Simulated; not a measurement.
From a trial cell to the properties of antiAuCu3-structured Ac3Fe

Level of theory: DFT, PBEsol, scalar-relativistic, collinear spin; plane waves to 600 eV with PAW datasets, Γ-centred 6×6×6 mesh, 0.05 eV Gaussian smearing; PAW files: the program's generated set soft_2.

The structure was built from a prototype; whether the compound forms in it isn't claimed.

The first cell:

```cif
data_structure
_symmetry_space_group_name_H-M 'P 1'
_symmetry_Int_Tables_number 1
_cell_length_a 5.2920
_cell_length_b 5.2920
_cell_length_c 5.2920
_cell_angle_alpha 90.000
_cell_angle_beta 90.000
_cell_angle_gamma 90.000
_cell_volume 148.20
loop_
_atom_site_label
_atom_site_type_symbol
_atom_site_fract_x
_atom_site_fract_y
_atom_site_fract_z
_atom_site_occupancy
Ac1 Ac 0.00000 0.50000 0.50000 1
Ac2 Ac 0.50000 0.50000 0.00000 1
Ac3 Ac 0.50000 0.00000 0.50000 1
Fe1 Fe 0.00000 0.00000 0.00000 1
```

Starting moments (μB, in the order of the atoms): 0.0, 0.0, 0.0, 2.5.

The first steps of the search for zero pressure:

```csv
run,level,k-mesh,kind,V (Å³/atom),P (GPa),gap on the mesh (eV),largest moment (μB)
1,PBEsol,6×6×6,fixed cell,37.05,-3.0,metal,3.24
2,PBEsol,6×6×6,fixed cell,36.31,-2.5,metal,3.22
```

Task: At which volume does PBEsol reach zero pressure?

Result: 33.49 Å³/atom, about 9.6 % under the start.

The steps that followed:

```csv
run,level,k-mesh,kind,V (Å³/atom),P (GPa),E − E(final) (meV/atom),gap on the mesh (eV),largest moment (μB)
3,PBEsol,6×6×6,fixed cell,34.50,-1.0,3.3,metal,3.17
4,PBEsol,6×6×6,fixed cell,33.49,0.0,0.0,metal,3.13
```

Cell and atoms are those of this level's equilibrium.

The final structure (symmetry read at 0.01 Å). It takes space group Pm-3m (No. 221, cubic). Conventional cell: a = 5.117 Å, b = 5.117 Å, c = 5.117 Å, α = 90.00°, β = 90.00°, γ = 90.00°. Ac (site symmetry 4/mmm) has 8 Ac at 3.62 Å and 4 Fe at 3.62 Å as nearest neighbours. Fe (site symmetry m-3m) is surrounded by 12 Ac at 3.62 Å. (Shells end 15 % past the nearest neighbour.)

At the final geometry the gap, band path included, is zero (metallic) and the site spin moments are Fe 3.13 μB. The equation of state gives B0 = 36 GPa and B0′ = 4.1. Against the elements' standard states, run alike and uncorrected, the formation energy is 0.56 eV/atom, so this structure is unstable against them at this level. The runs in the table took roughly 6 core-minutes.

Spin–orbit coupling, which matters for such heavy elements, is left out. The run wasn't fully tested for a lower electronic state. Site moments are of spin, integrated over atomic spheres. Only parallel moments were tried, so the real magnetic order may be another.
